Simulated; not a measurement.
**Equation of state of VSb**

```
V Sb
1.0
     0.00000    3.08937    3.08937
     3.08937    0.00000    3.08937
     3.08937    3.08937    0.00000
V Sb
1 1
Direct
  0.00000 0.00000 0.00000
  0.25000 0.25000 0.25000
```

Conventional cell: a = 6.179 Å, b = 6.179 Å, c = 6.179 Å, α = 90.00°, β = 90.00°, γ = 90.00°. V (atom 1) has 4 Sb at 2.68 Å as nearest neighbours. Sb (atom 2) has 4 V at 2.68 Å as nearest neighbours.

The structure comes from a relaxation in the same program, started in the zincblende type, and has space group F-43m. Whether it is a known phase or the ground state wasn't checked.

Other magnetic orders may lie lower; this is the state that the run reached.

No spin–orbit coupling, which matters for the heavy atoms here.

All numbers are computed: DFT, PBE, all-electron LAPW, scalar-relativistic; DFT, PBE, PAW with the program's default frozen-core files, scalar-relativistic.

For LAPW: a Γ-centred 10×10×10 k mesh, Fermi–Dirac smearing of 0.05 eV, basis error target 1 meV/atom, spin-polarised from start moments V1 1.5 μB. PAW takes a cutoff of 420 eV at this cell. The runs share mesh, smearing and spin set-up. Plane-wave (PAW) pressures include the program's estimate of the Pulay term.

The cell above is scaled evenly, with fractional coordinates and shape held.

```json
{"V/V(cell)": "0.9600", "V (Å³/atom)": "28.306", "P, LAPW (GPa)": "2.32", "P, PAW (GPa)": "2.30", "moment, LAPW (μB)": "2.00"}
{"V/V(cell)": "0.9800", "V (Å³/atom)": "28.896", "P, LAPW (GPa)": "1.11", "P, PAW (GPa)": "1.09", "moment, LAPW (μB)": "2.00"}
{"V/V(cell)": "1.0000", "V (Å³/atom)": "29.486", "P, LAPW (GPa)": "0.02", "P, PAW (GPa)": "0.00", "moment, LAPW (μB)": "2.00"}
{"V/V(cell)": "1.0200", "V (Å³/atom)": "30.075", "P, LAPW (GPa)": "-0.95", "P, PAW (GPa)": "-0.98", "moment, LAPW (μB)": "2.00"}
{"V/V(cell)": "1.0400", "V (Å³/atom)": "30.665", "P, LAPW (GPa)": "-1.83", "P, PAW (GPa)": "-1.85", "moment, LAPW (μB)": "2.00"}
```

(1) What do Birch–Murnaghan fits to the pressures give?

Results:

(1) LAPW: V0 = 29.50 Å³/atom, B0 = 51 GPa, B0′ = 4.5; PAW: V0 = 29.48 Å³/atom, B0 = 51 GPa, B0′ = 4.5.

Run times: 10 timed runs behind this (inputs of 2 atoms) took 14 to 81 s of wall time each (median 46 s), on one thread (processor not recorded). The program was a development build.
